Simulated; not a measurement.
# CsYZnTe₃: start and end of a relaxation

The guess for CsYZnTe₃ was made by a generator: species swapped into a database cell of ZrScMnNi3 (R3m, No. 160), with Cs on the Zr sites, Zn on the Sc sites, Y on the Mn sites and Te on the Ni sites. Its size is a rough estimate.

start.xyz

```xyz
6
Lattice="3.3469 1.9323 5.4484 -3.3469 1.9323 5.4484 0.0000 -3.8646 5.4484" Properties=species:S:1:pos:R:3 pbc="T T T"
Cs    0.0000    0.0000   16.3397
Y     0.0000    0.0000   10.2137
Zn    0.0000    0.0000    4.0893
Te   -1.6722   -0.9654    7.4931
Te    1.6722   -0.9654    7.4931
Te    0.0000    1.9309    7.4931
```

Method: DFT PBE, scalar-relativistic, plane waves, PAW. Cutoff 420 eV, Gaussian smearing, Γ-centred meshes. Cell and atoms relax first on a coarse mesh, the cell is then made exact in the group found at 0.06 to 0.08 Å, and last on a converged mesh; the steps can't lower the symmetry of their start. No spin polarisation.

end.xyz

```xyz
6
Lattice="4.1940 2.4214 3.9736 -4.1940 2.4214 3.9736 0.0000 -4.8428 3.9736" Properties=species:S:1:pos:R:3 pbc="T T T"
Cs    0.0000    0.0000    0.3024
Y     0.0000    0.0000    7.2358
Zn    0.0000    0.0000    4.1407
Te   -2.0949   -1.2095    5.0475
Te    2.0949   -1.2095    5.0475
Te    0.0000    2.4190    5.0475
```

The symmetry stays R3m (No. 160). The volume per atom grows by 14.5 %, from 35.2 to 40.4 Å³. The shortest distance goes from 3.34 Å (Y–Te) to 2.58 Å (Zn–Te). The ratio c/a of the conventional cell changes by a factor of 0.58.

For CsYZnTe₃, the volume per atom is 40.35 Å³. The density is 4.60 g/cm³ and the formation energy is −0.868 eV/atom. The gap on the 6×6×6 mesh of the 6-atom cell is 0.37 eV.

Energies over the elements count from the elements' standard structures at the same level, with no fitted energy shifts. A negative formation energy is needed for stability but isn't enough: competing phases decide.

The last run used Gaussian smearing of 0.02 eV. These runs have no spin–orbit coupling, which can matter for Te. Kohn–Sham gaps at this level usually fall short of measured ones. The missing spin–orbit coupling can work the other way here. The reference form of Te is held partly by dispersion forces, which this level lacks. Small gaps are read on the mesh alone, and bands can cross between its points. With its atoms moved at random it went lower on a coarse mesh, which no converged run confirmed.

Timing: 3 of the runs behind this (inputs of 6 atoms; 1 unconverged or failed) lasted 33 s to 3.2 min of wall time each, on one thread of Intel Xeon at 2.7 GHz. Launch command: `dft run input.yaml --threads 1 --pin off --max-ram 2560MiB --backend cpu --events-out ev --progress --plain --runs-dir out`. The hosts were shared with other jobs. The program was a development build.
